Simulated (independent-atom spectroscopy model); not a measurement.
**X-ray reflectivity of CeO₂ / Si**

Calculated: specular X-ray reflectivity by Parratt recursion with Névot-Croce roughness and Henke factors; no beam divergence or background; θ is the grazing angle of incidence, not 2θ. Photon energy 8047.8 eV; layers from the top.

```
layer  density (g/cm³)  thickness (nm)  roughness of its top (nm)
 CeO₂              6.3            3.39                       0.23
   Si             2.33       substrate                       0.64
```

```
θ (°)  log₁₀ R
  0.1    -0.04
 0.15    -0.07
  0.2    -0.12
 0.25    -0.57
  0.3    -0.85
 0.35    -1.05
  0.4    -1.22
 0.45    -1.37
  0.5    -1.51
 0.55    -1.65
  0.6    -1.79
 0.65    -1.92
  0.7    -2.06
 0.75    -2.20
  0.8    -2.34
 0.85    -2.49
  0.9    -2.64
 0.95    -2.80
    1    -2.96
 1.05    -3.13
  1.1    -3.30
 1.15    -3.47
  1.2    -3.64
 1.25    -3.78
  1.3    -3.90
 1.35    -3.98
  1.4    -4.03
 1.45    -4.05
  1.5    -4.06
 1.55    -4.07
  1.6    -4.07
 1.65    -4.09
  1.7    -4.11
 1.75    -4.13
  1.8    -4.17
 1.85    -4.21
  1.9    -4.26
 1.95    -4.31
    2    -4.37
 2.05    -4.43
  2.1    -4.50
 2.15    -4.56
  2.2    -4.63
 2.25    -4.70
  2.3    -4.77
 2.35    -4.84
  2.4    -4.90
 2.45    -4.96
  2.5    -5.01
 2.55    -5.06
```

The reflectivity stays below one half from 0.25° on. Away from its ends the grid shows no minima deeper than 0.02 in log₁₀ R, and log₁₀ R is -5.1 at 2.55°.
